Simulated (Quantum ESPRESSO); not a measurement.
# Electric field gradients in LaBr3

```
CELL_PARAMETERS angstrom
      8.05396     0.00000     0.00000
     -4.02698     6.97493     0.00000
      0.00000     0.00000     4.51035
ATOMIC_POSITIONS crystal
  La 0.66667 0.33333 0.75000
  La 0.33333 0.66667 0.25000
  Br 0.61345 0.70020 0.75000
  Br 0.38655 0.29980 0.25000
  Br 0.91325 0.61345 0.25000
  Br 0.08675 0.38655 0.75000
  Br 0.29980 0.91325 0.75000
  Br 0.70020 0.08675 0.25000
```
Geometry: a computed entry of the Materials Project; it was not checked against measured cells. It is LaBr3 in P6₃/m; whether this form has been observed was not checked. Stability against distortions was not tested. The run has no spin polarisation.

Principal values are ordered |Vxx| ≤ |Vyy| ≤ |Vzz|, η = (Vxx − Vyy)/Vzz, and C_Q = eQVzz/h is given by its size. Cores are frozen. Against all-electron runs on small test molecules, this scheme's |Vzz| missed by −5 % on Br. La had no test against all-electron runs. Spin–orbit coupling is left out, a limit on La.

Quadrupole moments taken as inputs (sizes, barn, from the tables of PySCF and pymatgen): ¹³⁹La 0.2, ⁷⁹Br 0.313.

Q: What do the calculations give at each independent site (field gradients by PBE PAW (JTH datasets; density from pw.x of a modified build of Quantum ESPRESSO, gradients reconstructed from it by a script), 30 Ha, k-mesh 4×4×5 through Γ)?

A: 
```tsv
site	site symmetry	Vzz (a.u.)	η_Q	∣C_Q∣ (MHz)
La (atoms 1, 2)	-6	-0.444	0.00	20.9 (¹³⁹La)
Br (atoms 3, 4, 5, 6, 7, 8)	m	-0.916	0.59	67.4 (⁷⁹Br)
```
